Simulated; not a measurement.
Property card for NbAs

NbAs:
```yaml
crystal:
  lattice:
    - [-1.71940, 1.71940, 5.79736]
    - [1.71940, -1.71940, 5.79736]
    - [1.71940, 1.71940, -5.79736]
  atoms:
    - { symbol: Nb, position: [0.99925, 0.99925, 0.00000] }
    - { symbol: Nb, position: [0.74925, 0.24925, 0.50000] }
    - { symbol: As, position: [0.41775, 0.41775, 0.00000] }
    - { symbol: As, position: [0.16775, 0.66775, 0.50000] }
```

Space group I4_1md (No. 109); conventional cell a = 3.4388 Å, b = 3.4388 Å, c = 11.5947 Å, α = 90.00°, β = 90.00°, γ = 90.00°.

Method: plane-wave PAW PBEsol. Structure relaxed to zero pressure with the same functional. Other levels are named where they apply.

Cell and energy:

```yaml
volume_per_atom: 17.14 Å³
density: 8.13 g/cm³
Formation energy from the elements (no fitted shifts): -73 kJ/mol of atoms
```

Electronic structure:

```yaml
electronic_character: no gap, with almost no states at the Fermi level (zero-gap or semimetallic)
Density of states at the Fermi level: 0.02 states/eV per atom (mean over ±0.08 eV)
```

Phonons:

```yaml
highest_zone_centre_frequency: 276 cm^-1
zone_centre_stability: no imaginary mode at Γ
```

The PBEsol relaxation kept the symmetry of its start. The run is not spin-polarised. A small band overlap can be real or an error of a semilocal functional. As this level gives no gap, phonon frequencies hold no LO–TO term and depend on the k-mesh and smearing (Fermi–Dirac, 0.1 eV here). The references are the lowest solids computed at this level, not always the standard phases. Spin–orbit coupling is left out wherever it is not named.

Potentials: the earlier of the program's two PAW sets. The files were generated under PBE; for other functionals the program regenerates the frozen cores, and for LDA and PBEsol the local potential too.
